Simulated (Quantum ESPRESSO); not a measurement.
Field gradients of B from a PBE PAW density (pw.x of a modified build of Quantum ESPRESSO, JTH datasets) with the all-electron reconstruction of Petrilli and co-workers. The input of pw.x:

```
&CONTROL
  calculation = 'scf'
  prefix = 'x'
  pseudo_dir = './pseudo'
  outdir = './out'
  tprnfor = .true.
/
&SYSTEM
  ibrav = 0
  nat = 28
  ntyp = 1
  ecutwfc = 40
  ecutrho = 160
  occupations = 'fixed'
  nbnd = 46
/
&ELECTRONS
  conv_thr = 1e-11
/
ATOMIC_SPECIES
B 10.810 B.GGA_PBE-JTH.UPF
CELL_PARAMETERS angstrom
    5.031640000000     0.000000000000     0.000000000000
    0.000000000000     5.599650000000     0.000000000000
    0.000000000000     0.000000000000     6.938850000000
ATOMIC_POSITIONS crystal
B      0.653130000000     0.907100000000     0.291880000000
B      0.346870000000     0.092900000000     0.708120000000
B      0.346870000000     0.092900000000     0.291880000000
B      0.653130000000     0.907100000000     0.708120000000
B      0.153130000000     0.592900000000     0.208120000000
B      0.846870000000     0.407100000000     0.791880000000
B      0.846870000000     0.407100000000     0.208120000000
B      0.153130000000     0.592900000000     0.791880000000
B      0.147990000000     0.770960000000     0.000000000000
B      0.852010000000     0.229040000000     0.000000000000
B      0.647990000000     0.729040000000     0.500000000000
B      0.352010000000     0.270960000000     0.500000000000
B      0.835800000000     0.992290000000     0.500000000000
B      0.164200000000     0.007710000000     0.500000000000
B      0.335800000000     0.507710000000     0.000000000000
B      0.664200000000     0.492290000000     0.000000000000
B      0.339330000000     0.780750000000     0.374670000000
B      0.660670000000     0.219250000000     0.625330000000
B      0.660670000000     0.219250000000     0.374670000000
B      0.339330000000     0.780750000000     0.625330000000
B      0.839330000000     0.719250000000     0.125330000000
B      0.160670000000     0.280750000000     0.874670000000
B      0.160670000000     0.280750000000     0.125330000000
B      0.839330000000     0.719250000000     0.874670000000
B      0.169930000000     0.519530000000     0.500000000000
B      0.830070000000     0.480470000000     0.500000000000
B      0.669930000000     0.980470000000     0.000000000000
B      0.330070000000     0.019530000000     0.000000000000
K_POINTS automatic
5 4 4 0 0 0
```
The geometry is a computed Materials Project entry, not a measured one. It is B in Pnnm; whether this form has been observed was not checked. Stability against distortions was not tested. Forces on the atoms reach 0.13 eV/Å at this level.

Vzz is the sum of three terms, each taken along its main axis: the smooth valence density, the ions (nucleus and frozen core) with the augmentation charges of all other spheres, and the all-electron minus smooth density in the atom's own sphere. The split hangs on the datasets.  Cores are frozen. Against all-electron runs on small test molecules, this scheme's |Vzz| missed by +19 % on B.

```
site                                  smooth valence density  ions and other spheres  own sphere  Vzz (a.u.)
------------------------------------  ----------------------  ----------------------  ----------  ----------
B1 (atoms 1, 2, 3, 4, 5, 6, …)                        -0.158                   0.137           …           …
B2 (atoms 9, 10, 11, 12)                              -0.247                   0.149           …           …
B3 (atoms 13, 14, 15, 16)                             -0.267                   0.171           …           …
B4 (atoms 17, 18, 19, 20, 21, 22, …)                  -0.118                   0.095           …           …
B5 (atoms 25, 26, 27, 28)                             -0.190                   0.008           …           …
```

Task: Fill in the missing entries.

Result: 
- B1 (atoms 1, 2, 3, 4, 5, 6, …), own sphere: -0.017
- B1 (atoms 1, 2, 3, 4, 5, 6, …), Vzz (a.u.): -0.038
- B2 (atoms 9, 10, 11, 12), own sphere: -0.085
- B2 (atoms 9, 10, 11, 12), Vzz (a.u.): -0.183
- B3 (atoms 13, 14, 15, 16), own sphere: -0.084
- B3 (atoms 13, 14, 15, 16), Vzz (a.u.): -0.180
- B4 (atoms 17, 18, 19, 20, 21, 22, …), own sphere: -0.023
- B4 (atoms 17, 18, 19, 20, 21, 22, …), Vzz (a.u.): -0.046
- B5 (atoms 25, 26, 27, 28), own sphere: -0.152
- B5 (atoms 25, 26, 27, 28), Vzz (a.u.): -0.334
